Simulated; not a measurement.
Monolayer Ta$_{2}$F$_{2}$N (M2XT2 MXene (fcc sites)-type, P-3m1 in the vacuum cell, 5 atoms) under equal strain ε along x and y, atoms relaxed, PBE in a plane-wave PAW code. Strained cells keep size and symmetry, so buckling is not allowed; words on stability below refer to the unstrained layer.

| ε (%) | tension xx (N/m) |
|---|---|
| -4 | -19.11 |
| -2 | ? |
| 0 | 0.00 |
| 2 | 5.08 |
| 4 | 10.09 |

**Question.** Fit the shown tensions and predict the withheld one.

**Answer.** A parabola gives σ = -0.48 + 361.0ε + (-2570)ε² N/m, whose slope estimates C11 + C12. At ε = -0.02 that is -8.73 N/m. The run itself gave -8.48 N/m.

The layer was typed in or built on a layer type; whether it exists free-standing was not checked. The PBE relaxation kept the symmetry of its start; whether a distortion lowers the energy is not shown. The workflow began spin-polarised and lost its moments. Scalar-relativistic: spin–orbit coupling is off unless named, which matters more the heavier the elements.

Potentials: the later of the program's two PAW sets.
